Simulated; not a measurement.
# MnPt3 at several levels of theory

One geometry, relaxed with PBE, and single points on it; plane waves with PAW potentials, scalar-relativistic unless the row names spin-orbit coupling. Meshes are on the primitive cell of 4 atoms. Gaps are the least over mesh and band path; pressure is positive in compression. Smearing is Gaussian, 0.10 eV.

```
Mn Pt
1.0
     3.92668    0.00000    0.00000
     0.00000    3.92668    0.00000
     0.00000    0.00000    3.92668
Mn Pt
1 3
Direct
  0.00000 0.00000 0.00000
  0.00000 0.50000 0.50000
  0.50000 0.00000 0.50000
  0.50000 0.50000 0.00000
```

```csv
level,cutoff (eV),k mesh,gap (eV),pressure (GPa),largest moment (μB),rough cost with bands (core-min)
PBE,420,12×12×12,0,0.0,3.80,1.6
```

What do r2SCAN, PBEsol give on the same cell?

| level | cutoff (eV) | k mesh | gap (eV) | pressure (GPa) | largest moment (μB) | rough cost with bands (core-min) |
| --- | --- | --- | --- | --- | --- | --- |
| r2SCAN | 500 | 12×12×12 | 0 | -2.9 | 4.08 | 4 |
| PBEsol | 420 | 12×12×12 | 0 | -9.3 | 3.77 | 2 |

The state reached may not be the lowest one. Spin-orbit coupling is left out except in a row that names it, which matters for the bands of heavy elements. Only parallel moments were tried here.

Hardware for the timed runs behind this: one thread of Arm Neoverse V1 or Arm Neoverse V2. The hosts were shared, and the program was a development build.
